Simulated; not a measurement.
**Computed properties of Cr$_{2}$HgO$_{4}$**

Cr2HgO4:
```xyz
14
Lattice="0.0000 4.3229 4.3229 4.3229 0.0000 4.3229 4.3229 4.3229 0.0000" Properties=species:S:1:pos:R:3 pbc="T T T"
Cr     3.2422     3.2422     5.4036
Cr     3.2422     5.4036     3.2422
Cr     5.4036     5.4036     5.4036
Cr     5.4036     3.2422     3.2422
Hg     2.1614     2.1614     2.1614
Hg     0.0000     0.0000     0.0000
O      3.4276     3.4276     3.4276
O      7.3796     5.5890     5.5890
O      5.2182     5.2182     3.4276
O      5.5890     7.3796     5.5890
O      3.4276     5.2182     5.2182
O      7.3796     7.3796     7.3796
O      5.2182     3.4276     5.2182
O      5.5890     5.5890     7.3796
```
The run is spin-polarised; directions of the spins, atom by atom: ↑ ↑ ↑ ↑ 0 0 0 0 0 0 0 0 0 0.

Space group Fd-3m (No. 227), spinel; conventional cell a = 8.646 Å, b = 8.646 Å, c = 8.646 Å, α = 90.00°, β = 90.00°, γ = 90.00°.

Method: DFT-PBEsol with PAW potentials. Geometry: relaxed at this level of theory. Other levels are named where they apply.

Cell and energy:

- Volume per atom = 11.54 Å³
- Density = 7.58 g/cm³
- Formation energy from the elements (no fitted shifts) = -141 kJ/mol-atom

Electronic structure:

Electronic character: metallic (no gap)
Density of states at the Fermi level: 0.10 states/eV per atom (mean over ±0.08 eV)

Magnetism:

- Magnetic order: ferromagnetic
- Net moment: 0.86 μB per atom

Mechanics:

- Bulk modulus (Birch–Murnaghan fit) = 177 GPa
- Pressure derivative B′ = 4.7

Charges:

- Bader charges = Cr +1.73, Hg +0.93, O -1.10 e

The workflow started from a Materials Project entry (that database holds measured and hypothetical structures alike); the Crystallography Open Database files this formula in space group No. 227, but the cells were not matched. Whether it is the stable phase at ambient conditions was not checked. The cell was relaxed with PBEsol under the symmetry of its start; whether a distortion lowers the energy is not shown. Spin order of the final state: ferromagnetic, chosen from 2 collinear starts compared on coarse meshes (ties went to the first, and starts can fall back to one state), not a proven ground state. No Hubbard U is applied. The compound may be a true metal, but semilocal functionals without U, or a wrong spin order, can also close a gap. The references are the lowest solids computed at this level, not always the standard phases (solids in place of the gases). Scalar-relativistic: spin–orbit coupling is off unless named, which matters more the heavier the elements.

Potentials: the later of the program's two PAW sets.
